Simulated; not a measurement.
Consider the following.

BAs:
```cif
data_As3B3
_chemical_formula_sum 'B3 As3'
_space_group_name_H-M_alt 'P 1'
_space_group_IT_number 1
_cell_length_a 3.42907
_cell_length_b 3.42907
_cell_length_c 7.40285
_cell_angle_alpha 90.000
_cell_angle_beta 90.000
_cell_angle_gamma 120.000
loop_
_space_group_symop_operation_xyz
  'x, y, z'
loop_
_atom_site_label
_atom_site_type_symbol
_atom_site_fract_x
_atom_site_fract_y
_atom_site_fract_z
_atom_site_occupancy
B1 B 0.50000 0.00000 0.50000 1
B2 B 0.00000 0.50000 0.16667 1
B3 B 0.50000 0.50000 0.83333 1
As1 As 0.50000 0.00000 0.00000 1
As2 As 0.00000 0.50000 0.66667 1
As3 As 0.50000 0.50000 0.33333 1
```

This is the PBEsol-relaxed structure.

Q: All from the unnamed program at the PBEsol level (PAW), unless another level is named. Predict the electronic dielectric constant ε∞ (DFPT).

A: 15.2 (xx = yy), 17.3 (zz).

Q: Give the Born charges (a third of the trace).

A: B -0.25, As +0.25 e.

Space group P6_222. A made-up cell: these elements were put on the sites of a structure type; neither database checked (COD, Materials Project) lists it. It is not the phase usual at ambient conditions (space group No. 216). The cell was relaxed with PBEsol under the symmetry of its start; whether a distortion lowers the energy is not shown. Spin–orbit coupling is left out wherever it is not named.

Potentials: the later of the program's two PAW sets.
